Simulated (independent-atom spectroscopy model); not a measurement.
Rh: neutron scattering length density

Material: Rh, density 12.41 g/cm³ (nominal value). Computed from tabulated neutron scattering lengths and cross sections; absorption goes as the wavelength, and magnetic scattering is left out. The compound holds a resonant absorber, so the scattering length and the 1/v rule are uncertain.

Wavelength 4.75 Å.

* Scattering length density: 4.28 × 10⁻⁶ Å⁻²
* Absorption coefficient: 27.8 cm⁻¹
* Incoherent coefficient: 0.0218 cm⁻¹
* N × coherent cross section (no crystal structure): 0.315 cm⁻¹
* 1/e length, absorption and incoherent: 0.360 mm
* X-ray scattering length density at Cu Kα (rₑNΣf₁, Henke): 92.3 × 10⁻⁶ Å⁻²
